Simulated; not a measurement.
Input, command and steps of a relaxation.

```yaml
crystal:
  lattice:
    - [5.673441082, 0.0, 0.0]
    - [-2.836720541, 4.9133441039, 0.0]
    - [0.0, 0.0, 4.5538118367]
  atoms:
    - { symbol: Ti, position: [0.3333333333, 0.6666666667, 0.25] }
    - { symbol: Ti, position: [0.6666666667, 0.3333333333, 0.75] }
    - { symbol: W, position: [0.833, 0.666, 0.25] }
    - { symbol: W, position: [0.167, 0.833, 0.75] }
    - { symbol: W, position: [0.334, 0.167, 0.25] }
    - { symbol: W, position: [0.167, 0.334, 0.75] }
    - { symbol: W, position: [0.833, 0.167, 0.25] }
    - { symbol: W, position: [0.666, 0.833, 0.75] }
basis:
  ecutwfc: 420
kpoints:
  mp_grid: { grid: [6, 6, 4] }
hamiltonian:
  xc: pbe
scf:
  occupations: { method: gaussian, width: 0.1 }
  lower_state_search: "off"
output:
  forces: true
  stress: true
  eigenvalues: true
relax:
  adjacent_minimum: "off"
  f_tol: 0.04
  max_steps: 70
  cell: { stress_tol: 0.4 }
```

```bash
dft run input.yaml --threads 1 --pin off --max-ram 2560MiB --backend cpu --events-out ev --progress --plain --runs-dir out
```

Computed with DFT PBE, scalar-relativistic, plane waves, PAW.

Of 6 frames 6 are shown, positions in Å and forces in eV/Å; the SCF threshold varies from step to step. Steps run on the plane waves of an earlier cell, with a Pulay correction in the pressure. The basis is chosen afresh for the last frame, the zero of the energies, and at times for earlier ones too; energy and pressure step there, also at an unchanged geometry.

```xyz
8
Lattice="5.6734 0.0000 0.0000 -2.8367 4.9133 0.0000 0.0000 0.0000 4.5538" Properties=species:S:1:pos:R:3:forces:R:3 pbc="T T T" step=1 free_energy_over_end_meV_per_atom=101.83 pressure_GPa=8.64
Ti    0.0000    3.2756    1.1385    0.0000    0.0000    0.0000
Ti    2.8367    1.6378    3.4154    0.0000    0.0000    0.0000
W     2.8367    3.2723    1.1385    0.0000    0.2593    0.0000
W    -1.4155    4.0928    3.4154   -0.2246    0.1297    0.0000
W     1.4212    0.8205    1.1385   -0.2246   -0.1297    0.0000
W     0.0000    1.6411    3.4154    0.0000   -0.2593    0.0000
W     4.2522    0.8205    1.1385    0.2246   -0.1297    0.0000
W     1.4155    4.0928    3.4154    0.2246    0.1297    0.0000
8
Lattice="5.6902 0.0000 0.0000 -2.8451 4.9279 0.0000 0.0000 0.0000 4.7770" Properties=species:S:1:pos:R:3:forces:R:3 pbc="T T T" step=2 free_energy_over_end_meV_per_atom=39.40 pressure_GPa=-4.21
Ti    0.0000    3.2853    1.1942    0.0000    0.0000    0.0000
Ti    2.8451    1.6426    3.5827    0.0000    0.0000    0.0000
W     2.8451    3.2978    1.1942    0.0000   -0.0242    0.0000
W    -1.4334    4.1128    3.5827    0.0209   -0.0121    0.0000
W     1.4117    0.8151    1.1942    0.0209    0.0121    0.0000
W     0.0000    1.6301    3.5827    0.0000    0.0242    0.0000
W     4.2785    0.8151    1.1942   -0.0209    0.0121    0.0000
W     1.4334    4.1128    3.5827   -0.0209   -0.0121    0.0000
8
Lattice="5.5806 0.0000 0.0000 -2.7903 4.8329 0.0000 0.0000 0.0000 4.9854" Properties=species:S:1:pos:R:3:forces:R:3 pbc="T T T" step=3 free_energy_over_end_meV_per_atom=6.33 pressure_GPa=-4.57
Ti    0.0000    3.2219    1.2463    0.0000    0.0000    0.0000
Ti    2.7903    1.6110    3.7390    0.0000    0.0000    0.0000
W     2.7903    3.2381    1.2463    0.0000   -0.1673    0.0000
W    -1.4091    4.0355    3.7390    0.1449   -0.0837    0.0000
W     1.3812    0.7974    1.2463    0.1449    0.0837    0.0000
W     0.0000    1.5949    3.7390    0.0000    0.1673    0.0000
W     4.1994    0.7974    1.2463   -0.1449    0.0837    0.0000
W     1.4091    4.0355    3.7390   -0.1449   -0.0837    0.0000
8
Lattice="5.5468 0.0000 0.0000 -2.7734 4.8037 0.0000 0.0000 0.0000 4.9675" Properties=species:S:1:pos:R:3:forces:R:3 pbc="T T T" step=4 free_energy_over_end_meV_per_atom=0.86 pressure_GPa=-1.16
Ti    0.0000    3.2025    1.2419    0.0000    0.0000    0.0000
Ti    2.7734    1.6012    3.7256    0.0000    0.0000    0.0000
W     2.7734    3.2117    1.2419    0.0000   -0.0808    0.0000
W    -1.3947    4.0077    3.7256    0.0700   -0.0404    0.0000
W     1.3787    0.7960    1.2419    0.0700    0.0404    0.0000
W     0.0000    1.5920    3.7256    0.0000    0.0808    0.0000
W     4.1681    0.7960    1.2419   -0.0700    0.0404    0.0000
W     1.3947    4.0077    3.7256   -0.0700   -0.0404    0.0000
8
Lattice="5.5405 0.0000 0.0000 -2.7703 4.7982 0.0000 0.0000 0.0000 4.9534" Properties=species:S:1:pos:R:3:forces:R:3 pbc="T T T" step=5 free_energy_over_end_meV_per_atom=0.35 pressure_GPa=-0.09
Ti    0.0000    3.1988    1.2384    0.0000    0.0000    0.0000
Ti    2.7703    1.5994    3.7151    0.0000    0.0000    0.0000
W     2.7703    3.2029    1.2384    0.0000    0.0185    0.0000
W    -1.3886    4.0006    3.7151   -0.0160    0.0093    0.0000
W     1.3816    0.7977    1.2384   -0.0160   -0.0093    0.0000
W     0.0000    1.5954    3.7151    0.0000   -0.0185    0.0000
W     4.1589    0.7977    1.2384    0.0160   -0.0093    0.0000
W     1.3886    4.0006    3.7151    0.0160    0.0093    0.0000
8
Lattice="5.5405 0.0000 0.0000 -2.7703 4.7982 0.0000 0.0000 0.0000 4.9534" Properties=species:S:1:pos:R:3:forces:R:3 pbc="T T T" step=6 free_energy_over_end_meV_per_atom=0.00 pressure_GPa=-0.06
Ti    0.0000    3.1988    1.2384    0.0000    0.0000    0.0000
Ti    2.7703    1.5994    3.7151    0.0000    0.0000    0.0000
W     2.7703    3.2029    1.2384    0.0000    0.0185    0.0000
W    -1.3886    4.0006    3.7151   -0.0161    0.0093    0.0000
W     1.3816    0.7977    1.2384   -0.0161   -0.0093    0.0000
W     0.0000    1.5954    3.7151    0.0000   -0.0185    0.0000
W     4.1589    0.7977    1.2384    0.0161   -0.0093    0.0000
W     1.3886    4.0006    3.7151    0.0161    0.0093    0.0000
```

The start puts this composition into another compound's structure type, which needn't suit it. At the end the space group is P6_3/mmc (tolerance 0.05 Å).

It took 61 s on 1 thread of Arm Neoverse V2 (shared host), peak memory 0.47 GiB.

The k mesh is coarse. Spin–orbit coupling is left out, which can shift energies with elements as heavy as these. Spin polarisation was left out, and a magnetic state may lie lower.